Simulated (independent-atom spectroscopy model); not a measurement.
**X-ray reflectivity of InP / SiO₂ / GaAs**

Simulated: specular X-ray reflectivity by Parratt recursion with Névot-Croce roughness and Henke factors; no beam divergence or background; θ is the grazing angle of incidence, not 2θ. Photon energy 17479.3 eV; layers from the top.

| layer | density (g/cm³) | thickness (nm) | roughness of its top (nm) |
| --- | --- | --- | --- |
| InP | 4.23 | 1.86 | 0.25 |
| SiO₂ | 1.95 | 11.5 | 0.62 |
| GaAs | 5.32 | substrate | 0.9 |

```tsv
θ (°)	log₁₀ R
0.08	-0.01
0.11	-0.05
0.14	-0.29
0.17	-0.93
0.2	-1.55
0.23	-2.93
0.26	-2.56
0.29	-2.19
0.32	-2.28
0.35	-2.69
0.38	-3.30
0.41	-3.19
0.44	-2.98
0.47	-3.04
0.5	-3.31
0.53	-3.67
0.56	-3.73
0.59	-3.64
0.62	-3.69
0.65	-3.89
0.68	-4.14
0.71	-4.25
0.74	-4.26
0.77	-4.31
0.8	-4.47
0.83	-4.64
0.86	-4.75
0.89	-4.79
0.92	-4.85
0.95	-4.96
0.98	-5.07
1.01	-5.14
1.04	-5.19
1.07	-5.24
1.1	-5.31
1.13	-5.38
1.16	-5.43
1.19	-5.48
1.22	-5.53
1.25	-5.58
```

The reflectivity stays below one half from 0.17° on. Away from its ends the grid shows 3 minima deeper than 0.02 in log₁₀ R, and log₁₀ R is -5.6 at 1.25°.
